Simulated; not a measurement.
Values for one crystal, relaxed and computed with plane-wave PAW PBEsol; other levels are named.

- Volume per atom: 9.87 Å³
- Electronic character: metallic (no gap)
- Highest zone-centre frequency: 606 cm^-1
- Pressure derivative B′: 4.4
- Bulk modulus (Birch–Murnaghan fit): 437 GPa
- Density of states at the Fermi level: 0.39 states/eV per atom (mean over ±0.08 eV)
- Formation energy from the elements (no fitted shifts): 0.13 eV/atom

Q: Which of these materials gives this?
A. WC, zinc blende
B. AlCr2C, P6_3/mmc (Al on 2d, Cr on 4f, C on 2a)
C. ReC, P-6m2 (Re on 1a, C on 1f)
D. WS, P-6m2 (W on 1a, S on 1d)

A: C, ReC, P-6m2 (Re on 1a, C on 1f)

A made-up cell: these elements were put on the sites of a structure type; the Crystallography Open Database copy checked does not list it. Whether it is the stable phase at ambient conditions was not checked. The PBEsol relaxation kept the symmetry of its start; of distortions, only those at the zone centre were tested. No spin polarisation was allowed. As this level gives no gap, phonon frequencies hold no LO–TO term and depend on the k-mesh and smearing (Fermi–Dirac, 0.1 eV here). The references are the lowest solids computed at this level, not always the standard phases. Spin–orbit coupling is left out wherever it is not named.

Potentials: the earlier of the program's two PAW sets. The files were generated under PBE; for other functionals the program regenerates the frozen cores, and for LDA and PBEsol the local potential too.
